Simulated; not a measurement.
A run. Input:

Input:
```yaml
crystal:
  lattice:
    - [0.0, 3.3094952065, 3.3094952065]
    - [3.3094952065, 0.0, 3.3094952065]
    - [3.3094952065, 3.3094952065, 0.0]
  atoms:
    - { symbol: Cd, position: [0.0, 0.0, 0.0] }
    - { symbol: Te, position: [0.75, 0.75, 0.75] }
kpoints:
  mp_grid: { grid: [7, 7, 7] }
  band_path:
    path:
      - [[0.0, 0.0, 0.0], [0.5, 0.0, 0.5], [0.625, 0.25, 0.625]]  # Γ-X-U
      - [[0.375, 0.375, 0.75], [0.0, 0.0, 0.0], [0.5, 0.5, 0.5], [0.5, 0.25, 0.75], [0.5, 0.0, 0.5]]  # K-Γ-L-W-X
      - [VBM, CBM]
    npoints: 18
basis: { xc_grid: 2 }
hamiltonian:
  xc: pbe
  pseudopotentials: { paw: { folder: ./paw }, kind: paw }
scf:
  n_extra_bands: 8
  convergence: { dr2_threshold: 0.0000000001 }
  occupations: { method: fixed }
checkpoint: { write: static.run }
output:
  forces: true
  stress: true
  eigenvalues: true
  cutoff_correction: 700 eV
  dos:
    e_range: [-15.0, 12.0]
    de: 0.05
    nscf_kmesh: { grid: [11, 11, 11] }
    projected: { site_lists: { cell: [Cd, Te] } }
```

Output (shortened):

```
Pseudopotential: Cd, paw, valence charge 20
Pseudopotential: Te, paw, valence charge 16
Functional definition: PBE
Crystal: 2 atoms, lattice volume = 72.496 Å³
Basis set: ecut = 420 eV, 1411 PW (Γ), exchange–correlation on 64×64×64 points (8 copies of the dense FFT grid, shifted against one another)
Bands: 26, of which v1, the nominal top of the filled ones, is band 18 counted from 1 (17 counted from 0)
Symmetry: 24 space group operations
Space group: F-43m (ITA 216), of the structure as read, at distance tolerance 4.2e-5 Å
k-points: 20 of 343 (time reversal used)
SCF iter   1: F=—  HF=-15235.534892 eV  |F-HF|=—  |Δ(HF+E_count)|=         —  Δρ=2.10e-2  dr2=2.22e-1  ethr=3.10e-3  ⟨swp⟩=4.6  Hψ=1971  notcnv=0  defer=116
preconditioner: auto → none
SCF iter   2: F=—  HF=-15235.503214 eV  |F-HF|=—  |Δ(HF+E_count)|=   3.17e-2  Δρ=8.58e-3  dr2=4.64e-2  ethr=6.18e-4  ⟨swp⟩=4.0  Hψ=1113  notcnv=0  defer=116
SCF iter   3: F=—  HF=-15235.504114 eV  |F-HF|=—  |Δ(HF+E_count)|=   9.00e-4  Δρ=4.28e-3  dr2=8.40e-3  ethr=1.29e-4  ⟨swp⟩=2.4  Hψ=682  notcnv=0  defer=117
SCF iter   4: F=—  HF=-15235.505172 eV  |F-HF|=—  |Δ(HF+E_count)|=   1.06e-3  Δρ=5.48e-4  dr2=8.24e-5  ethr=2.33e-5  ⟨swp⟩=2.0  Hψ=895  notcnv=0  defer=116
SCF iter   5: F=—  HF=-15235.505241 eV  |F-HF|=—  |Δ(HF+E_count)|=   6.86e-5  Δρ=1.00e-4  dr2=3.96e-6  ethr=2.29e-7  ⟨swp⟩=3.0  Hψ=891  notcnv=0  defer=116
SCF iter   6: F=—  HF=-15235.505254 eV  |F-HF|=—  |Δ(HF+E_count)|=   1.35e-5  Δρ=3.09e-5  dr2=7.19e-7  ethr=1.10e-8  ⟨swp⟩=2.0  Hψ=741  notcnv=0  defer=110
SCF iter   7: F=—  HF=-15235.505239 eV  |F-HF|=—  |Δ(HF+E_count)|=   1.54e-5  Δρ=3.35e-6  dr2=9.15e-9  ethr=2.00e-9  ⟨swp⟩=2.0  Hψ=747  notcnv=0  defer=110
SCF iter   8: F=—  HF=-15235.505239 eV  |F-HF|=—  |Δ(HF+E_count)|=   1.45e-8  Δρ=6.69e-7  dr2=2.08e-10  ethr=2.54e-11  ⟨swp⟩=2.0  Hψ=641  notcnv=0  defer=110
SCF iter   9: F=-15235.505239 eV  HF=-15235.505239 eV  |F-HF|=1.64e-11  |Δ(HF+E_count)|=  5.06e-10  Δρ=7.23e-8  dr2=3.55e-12  ethr=1.00e-12  ⟨swp⟩=14.7  Hψ=3662  notcnv=0
SCF 1 converged in 9 iterations: F = -15235.505239 eV  dr2 = 3.55e-12
NSCF: frozen V_eff on 16 k-points
NSCF: frozen V_eff on 16 k-points
NSCF: frozen V_eff on 7 k-points
NSCF: frozen V_eff on 2 k-points
NSCF: frozen V_eff on 2 k-points
NSCF: frozen V_eff on 2 k-points
NSCF: frozen V_eff on 2 k-points
NSCF: frozen V_eff on 2 k-points
NSCF: frozen V_eff on 2 k-points
NSCF: frozen V_eff on 129 k-points
NSCF: frozen V_eff on 56 k-points
SCF converged after 9 iterations
Free energy (F): -15235.505239 eV
Harris-Foulkes:  -15235.505239 eV  (|F-HF|=1.64e-11)
Internal energy: -15235.505239 eV  (E = F + TS)
E sigma→0 (E₀):  -15235.505239 eV
Estimated correction to a cutoff of 700 eV: -0.002328 eV
Fermi energy:    6.589988 eV
--- Per-component energies (eV) ---
  E_band       = -815.520727
  E_kinetic    = 611.907490
  E_local      = -5946.539883  (includes V_loc(G=0)·N_el)
  E_nonlocal   = 186.364861
  E_hartree    = 2792.788709
  E_xc         = -278.219399
  E_vxc        = -296.958537  (∫ρ·V_xc dr)
  E_paw        = -8771.930720  (= ΣΔE_a)
  E_vpaw       = -955.872472  (= ΣTr[D̂ρ^β])
  E_aug_tail   = 0.000436  (compensation charges beyond the density's cutoff)
  E_ewald      = -3829.876733
  E_smearing   =  0.000000  (= −TS)
  E_closure    =  0.000000  (closes the sum)
  Σ components = -15235.505239   (vs F -15235.505239, Δ=0.00e0)
  [band-id]    e_kinetic+e_local+e_nonlocal+2·e_hartree+e_vxc+e_vpaw+e_augmentation_tail = -815.520687   (vs E_band -815.520727, Δ=4.07e-5)
--- Forces (eV/Å), atoms counted from 1 ---
  atom   1  Cd     0.00000000     0.00000000     0.00000000
  atom   2  Te     0.00000000     0.00000000     0.00000000
  max |Σ_I F_I| component: 1.85e-17 eV/Å
--- Stress (GPa, compression-positive) ---
       -0.000093       0.000000       0.000000
        0.000000      -0.000093       0.000000
        0.000000       0.000000      -0.000093
  P = ⅓ Tr σ = -0.0001 GPa (-0.001 kbar)
--- Band table (eV; the first three rows and the last of 20) ---
  k-point 0: bands = ["-95.3942", "-56.4505", "-56.4505", "-56.4505", "-29.2939", "-29.2939", "-29.2939", "-29.2880", "-29.2880", "-4.2427", "-1.4923", "-1.4923", "-1.4923", "-1.2756", "-1.2756", "6.5900", "6.5900", "6.5900", "7.1722", "11.2430", "11.2430", …
  k-point 1: bands = ["-95.3942", "-56.4505", "-56.4505", "-56.4505", "-29.2939", "-29.2938", "-29.2938", "-29.2880", "-29.2880", "-4.1780", "-1.4806", "-1.4806", "-1.4364", "-1.2763", "-1.2763", "5.2048", "6.4378", "6.4378", "8.1768", "11.2200", "11.4859", …
  k-point 2: bands = ["-95.3942", "-56.4505", "-56.4505", "-56.4505", "-29.2939", "-29.2937", "-29.2937", "-29.2879", "-29.2879", "-4.0330", "-1.4568", "-1.4568", "-1.2747", "-1.2747", "-1.2558", "3.6778", "6.1405", "6.1405", "8.4697", "11.8058", "11.8058", …
  k-point 19: bands = ["-95.3942", "-56.4505", "-56.4505", "-56.4505", "-29.2939", "-29.2937", "-29.2935", "-29.2880", "-29.2878", "-3.8077", "-1.3967", "-1.3847", "-1.3003", "-1.2717", "-0.8087", "2.7121", "4.3513", "4.9802", "10.1879", "11.3187", "12.4189", …
```

Cost: roughly 30 core-seconds on shared cores.

The PBE relaxation kept the symmetry of its start. Scalar-relativistic: spin–orbit coupling is off unless named, which matters more the heavier the elements.

Potentials: the earlier of the program's two PAW sets.

The program is a plane-wave DFT code.
